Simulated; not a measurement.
Mo:
```
CELL_PARAMETERS angstrom
     -1.56473     1.56473     1.56473
      1.56473    -1.56473     1.56473
      1.56473     1.56473    -1.56473
ATOMIC_POSITIONS crystal
  Mo 0.00000 0.00000 0.00000
```

Relaxed with PBEsol. Special points in fractions of this cell's reciprocal vectors: Γ (0.000, 0.000, 0.000); H (0.500, -0.500, 0.500); N (0.000, 0.000, 0.500); P (0.250, 0.250, 0.250).

### Question
List the band energies nearest the Fermi level at these points for plane-wave PAW PBEsol.

### Answer
In eV from the Fermi level; up to four levels below and up to three above (a degenerate set is given whole or left out, so some points list none above), none deeper than 8.9 eV; … stands for higher levels left out; points with the same levels are listed once.

```tsv
k	below	above
Γ	-7.36 -1.43 -1.43 -1.43	…
H	-5.64 -5.64	…
N	-5.49 -3.53	1.66 1.71 …
P	-2.70 -2.70 -2.70	…
```

Space group Im-3m (bcc (W type)). Symmetry was held in the PBEsol relaxation. No spin polarisation was allowed. Scalar-relativistic: spin–orbit coupling is off unless named, which matters more the heavier the elements.

Potentials: the earlier of the program's two PAW sets. The files were generated under PBE; for other functionals the program regenerates the frozen cores, and for LDA and PBEsol the local potential too.
